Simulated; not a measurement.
hypothetical B (space group Cmce)

```
CELL_PARAMETERS angstrom
      1.46896    -2.66222     0.00000
      1.46896     2.66222     0.00000
      0.00000     0.00000     3.26387
ATOMIC_POSITIONS crystal
  B  0.34406 0.65594 0.59016
  B  0.65594 0.34406 0.40984
  B  0.84406 0.15594 0.90984
  B  0.15594 0.84406 0.09016
```

These are PBE (plane waves to 420 eV, PAW, scalar-relativistic) values and carry that method's errors. DFPT wavenumbers on a 14×14×10 k mesh, in cm⁻¹ and rounded to 5; i marks imaginary ones, q is in fractions of the reciprocal vectors of the cell shown, and the three acoustic modes at Γ are left out. The program warned that its band solver left a few bands short of their tolerance. B was placed on the given prototype; in this space group it isn't among the measured cells at hand, so it is a hypothetical phase, unless it forms under other conditions; the measured ambient cells at hand have space group No. 166. B was relaxed with its symmetry unable to fall.

Question: Is the structure dynamically stable at Γ, S = (0.5, 0.0, 0.0), Y = (0.5, 0.5, 0.0), Z = (0.0, 0.0, 0.5)?

Answer: No imaginary mode at these points (lowest 155 cm⁻¹ at Y = (0.5, 0.5, 0.0)); other wave vectors were not tested.

Question: List the wavenumbers at Γ, S = (0.5, 0.0, 0.0), Y = (0.5, 0.5, 0.0), Z = (0.0, 0.0, 0.5), with degeneracies.

Answer: 
| q | wavenumbers (cm⁻¹) |
|---|---|
| Γ | 330, 455, 560, 655, 665, 805, 805, 870, 940 |
| S = (0.5, 0.0, 0.0) | 425 (×2), 520 (×2), 615 (×2), 745 (×2), 805 (×2), 840 (×2) |
| Y = (0.5, 0.5, 0.0) | 155, 335, 385, 530, 530, 595, 645, 765, 770, 775, 820, 855 |
| Z = (0.0, 0.0, 0.5) | 350 (×2), 365 (×2), 610 (×2), 630 (×2), 715 (×2), 820 (×2) |
